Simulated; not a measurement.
## Ca4GdY3S8: frames of a relaxation, 1 Gd, 3 Y on the 4 sites of Gd, cell and atoms relaxed

Level of theory: PBE, collinear spin, scalar-relativistic; plane waves to 420 eV (PAW set soft_2), k-mesh 4×4×4.

Positions in Å and forces in eV/Å; free energies count from the last frame, each frame in a plane-wave basis chosen at its own cell.

```
16
Lattice="0.000 -7.931 0.000 7.931 0.000 0.000 -3.965 3.965 5.604" Properties=species:S:1:pos:R:3:forces:R:3 pbc="T T T" step=1 dE=0.079eV
Ca    3.964   -0.020    0.018   -0.003    0.155   -0.225
Ca    3.955   -3.962    0.003   -0.061   -0.088    0.007
Ca   -0.031    0.008    0.004    0.071   -0.033    0.002
Ca   -0.019   -3.986   -0.009    0.102    0.088   -0.065
Y     1.989   -2.012    2.815   -0.031    0.230   -0.175
Y     1.961    1.938    2.839    0.088    0.249   -0.130
Y    -1.980   -1.975    2.800   -0.026   -0.047    0.147
Gd   -1.988    2.014    2.853    0.071   -0.102   -0.422
S     3.967   -3.979    2.794   -0.190    0.155    0.140
S     3.982    0.017    2.756   -0.202   -0.235    0.367
S     0.005   -3.956    2.780    0.071    0.003    0.217
S    -0.014    0.015    2.812    0.105   -0.263   -0.028
S     1.987   -1.973   -0.008   -0.146   -0.049    0.394
S     1.958   -5.935    0.039    0.101   -0.155   -0.168
S     5.940   -2.026    0.035    0.035    0.227   -0.157
S     5.929   -5.934   -0.026    0.016   -0.135    0.097
```

```
16
Lattice="0.000 -7.921 0.000 7.923 0.000 0.000 -3.962 3.960 5.613" Properties=species:S:1:pos:R:3:forces:R:3 pbc="T T T" step=4 dE=0.000eV
Ca    3.955   -0.003    0.006    0.000    0.002   -0.005
Ca    3.954   -3.963    0.006   -0.001   -0.001    0.000
Ca   -0.008   -0.002    0.005    0.003   -0.001    0.001
Ca   -0.008   -3.964    0.005    0.001    0.003    0.001
Y     1.974   -1.983    2.812   -0.001    0.002   -0.002
Y     1.973    1.977    2.813    0.002    0.005   -0.004
Y    -1.988   -1.983    2.812   -0.001   -0.001    0.002
Gd   -1.988    1.979    2.813    0.002   -0.005   -0.009
S     3.944   -3.954    2.812   -0.001    0.002    0.002
S     3.945   -0.012    2.811   -0.002   -0.001    0.009
S     0.003   -3.953    2.812   -0.002   -0.002    0.004
S     0.003   -0.013    2.812   -0.001   -0.001   -0.001
S     1.973   -1.982    0.024   -0.002   -0.001    0.013
S     1.973   -5.944    0.006    0.002   -0.003   -0.004
S     5.935   -1.984    0.006    0.000    0.005   -0.005
S     5.934   -5.943   -0.014    0.001   -0.002   -0.002
```

Caveats: Gd without a U keeps its half-filled shell, but its 4f levels lie too near the Fermi level; open f or d shells may hold a state above the lowest.

Timing: the PBE cell relaxation behind this (16 atoms in its input) took 5 min of wall time on 8 threads of Arm Neoverse V1, with a peak memory of 2.6 GiB. The command was `dft run input.yaml --threads 8 --pin off --max-ram 14336MiB --backend cpu --events-out ev --progress --plain --runs-dir out`. The host was shared with other jobs. The program was a development build.
